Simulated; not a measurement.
MgO:
```
CELL_PARAMETERS angstrom
      3.48422     0.00000     0.00000
     -1.74211     3.01742     0.00000
      0.00000     0.00000     4.18571
ATOMIC_POSITIONS crystal
  Mg 0.66667 0.33333 0.75000
  Mg 0.33333 0.66667 0.25000
  O  0.66667 0.33333 0.25000
  O  0.33333 0.66667 0.75000
```

Relaxed with r²SCAN.

Give charges and volumes of the independent atoms from Bader basins, DFT-r²SCAN with PAW potentials.



```csv
atom,Bader charge (e),Bader volume (Å³)
Mg1,+1.74,4.8
O3,-1.74,17.2
```

Space group P6_3/mmc. The workflow started from a Materials Project entry (that database holds measured and hypothetical structures alike); the Crystallography Open Database copy checked does not list it. It is not the phase usual at ambient conditions (space group No. 225). The r²SCAN relaxation kept the symmetry of its start; its stability against distortions is not shown here.

Potentials: the later of the program's two PAW sets.
